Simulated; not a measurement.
SiRu (CsCl type, space group No. 221), DFT-PBE with PAW potentials, all energies at zero smearing, with the estimated change up to a 700 eV cutoff added, with one set of potentials and settings (totals compare only within such a set). Cell of 2 atoms (1 Si, 1 Ru): -6515.754 eV.

```
element                reference phase  E (eV/atom)
-------  -----------------------------  -----------
Si          Fd-3m, 2 atoms in the cell    -635.8096
Ru       P6_3/mmc, 2 atoms in the cell   -5878.6876
```

Formation energy per atom, worked out: (-6515.754 − 1×(-635.8096) − 1×(-5878.6876))/2 = -0.628 eV/atom (-61 kJ per mol of atoms), at 0 K, without zero-point energy or fitted corrections.

Space group Pm-3m (CsCl type). The first step of the workflow began from a Materials Project structure, measured or hypothetical; the Crystallography Open Database copy checked does not list it. Whether it is the stable phase at ambient conditions was not checked. The cell was relaxed with PBE under the symmetry of its start; its stability against distortions is not shown here. The run is not spin-polarised. The references are the lowest solids computed at this level, not always the standard phases.

Potentials: the later of the program's two PAW sets.
